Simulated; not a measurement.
An input and the part of its output that reports the observables at the nuclei.

The cell is a computed structure from the Materials Project (it need not be an observed phase), atoms as given.

```yaml
crystal:
  lattice:
    - [4.20996913, 0.0, 0.0]
    - [0.0, 4.20996913, 0.0]
    - [0.0, 0.0, 8.51452466]
  atoms:
    - { symbol: Li, position: [0.0, 0.0, 0.0] }
    - { symbol: Mg, position: [0.0, 0.0, 0.5] }
    - { symbol: Mg, position: [0.5, 0.5, 0.5] }
    - { symbol: Mg, position: [0.0, 0.5, 0.2457855] }
    - { symbol: Mg, position: [0.0, 0.5, 0.7542145] }
    - { symbol: Mg, position: [0.5, 0.0, 0.2457855] }
    - { symbol: Mg, position: [0.5, 0.0, 0.7542145] }
    - { symbol: Ga, position: [0.5, 0.5, 0.0] }
    - { symbol: O, position: [0.0, 0.0, 0.2570224] }
    - { symbol: O, position: [0.0, 0.0, 0.7429776] }
    - { symbol: O, position: [0.5, 0.5, 0.23772906] }
    - { symbol: O, position: [0.5, 0.5, 0.76227094] }
    - { symbol: O, position: [0.0, 0.5, 0.0] }
    - { symbol: O, position: [0.0, 0.5, 0.5] }
    - { symbol: O, position: [0.5, 0.0, 0.0] }
    - { symbol: O, position: [0.5, 0.0, 0.5] }
kpoints:
  mp_grid: { grid: [5, 5, 3] }
scf:
  occupations: { method: fermi_dirac, width: 0.02 }
hamiltonian:
  xc: r2scan
  pseudopotentials: { kind: paw }
output:
  forces: true
  stress: true
  populations: true
  efg:
    quadrupole_moments_barn: { Li: -0.0401, Mg: 0.1994, Ga: 0.107, O: -0.02558 }
    contact_densities: true
```

```sh
dft run input.yaml --threads 1 --pin off --max-ram 2560MiB --backend cpu --events-out ev --progress --plain --runs-dir out
```

Of the output, the block on the nuclei alone is shown; the set-up, the SCF iterations, energies, forces and stress are cut. One atom of each set with nearly equal values is shown.

```
--- PAW observables at the nuclei: V_zz in 10²¹ V/m², potentials from the cell's mean, atoms counted from 1 ---
  atom   1  Li V_zz =    +0.017016   η = 0.0000   by run symmetry: allowed   C_q = -0.0165 MHz
            electrostatic potential = -172.774526 V   contact ρ = 94.061032 e/Å³
  atom   2  Mg V_zz =    -0.932573   η = 0.0000   by run symmetry: allowed   C_q = -4.4964 MHz
            electrostatic potential = -1105.859301 V   contact ρ = 7782.193567 e/Å³
  atom   3  Mg V_zz =    +2.085032   η = 0.0000   by run symmetry: allowed   C_q = +10.0529 MHz
            electrostatic potential = -1104.667336 V   contact ρ = 7781.883949 e/Å³
  atom   4  Mg V_zz =    -0.703580   η = 0.3804   by run symmetry: allowed   C_q = -3.3923 MHz
            electrostatic potential = -1105.299227 V   contact ρ = 7781.985518 e/Å³
  atom   8  Ga V_zz =    -3.313222   η = 0.0000   by run symmetry: allowed   C_q = -8.5721 MHz
            electrostatic potential = -4131.123244 V   contact ρ = 187210.916449 e/Å³
  atom   9  O  V_zz =    -1.521854   η = 0.0000   by run symmetry: allowed   C_q = +0.9413 MHz
            electrostatic potential = -624.662592 V   contact ρ = 2149.820328 e/Å³
  atom  11  O  V_zz =    +5.432237   η = 0.0000   by run symmetry: allowed   C_q = -3.3600 MHz
            electrostatic potential = -623.312200 V   contact ρ = 2150.458053 e/Å³
  atom  13  O  V_zz =    +9.369244   η = 0.3188   by run symmetry: allowed   C_q = -5.7951 MHz
            electrostatic potential = -623.833522 V   contact ρ = 2151.038673 e/Å³
  atom  14  O  V_zz =    -1.520095   η = 0.5319   by run symmetry: allowed   C_q = +0.9402 MHz
            electrostatic potential = -624.111967 V   contact ρ = 2149.861438 e/Å³
```

The run took 21 s of wall time (21 s of CPU time) and 0.84 GiB at its peak, on 1 thread of Intel Xeon Platinum 8375C CPU @ 2.90GHz (Ice Lake) (x86_64; 32 cores open to the job, memory cap 2.5 GiB, no GPU), a shared host with a load of 0.3 a core.

At this cell the r2SCAN pressure is -6 GPa, so with r2SCAN the cell would shrink if it were relaxed. The entry's cell may itself be off. The largest force is 0.3 eV/Å, so the atoms aren't at the calculated equilibrium and relaxing them would move these values.
